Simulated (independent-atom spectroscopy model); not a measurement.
Model calculation of the angle-resolved photoelectron peak ratio of a uniform film on a substrate, with effective attenuation lengths from TPP-2M inelastic mean free paths (nominal band gaps) corrected for elastic scattering by the single-scattering albedo, Dirac-Hartree-Slater cross sections, magic-angle geometry in the dipole approximation. Angles are from the surface normal. Film SnO₂ (6.77 g/cm³) on Si (2.33 g/cm³), photon energy 5414.7 eV, peaks Sn 2p3/2 (film) and Si 1s (substrate).

Attenuation lengths: 2.07 nm for the film peak in the film, 4.43 nm for the substrate peak in the film and 6.42 nm in the substrate.

**Question.** The model is R = R∞·[1 − exp(−d/(L_f cos θ))]/exp(−d/(L_s cos θ)), with L_f and L_s the lengths of the film and substrate peaks in the film, and R∞ = 1.158 the ratio of the two bulk signals. How thick is the film?

| emission angle (°) | film/substrate ratio |
| --- | --- |
| 0 | 1.01 |
| 10 | 1.03 |
| 20 | 1.08 |
| 30 | 1.17 |
| 40 | 1.34 |
| 45 | 1.46 |
| 50 | 1.62 |
| 55 | 1.83 |

**Answer.** d = 1.8 nm. At normal emission 1 − exp(−d/L_f) = 0.582 and exp(−d/L_s) = 0.666, which gives R ≈ 1.01.
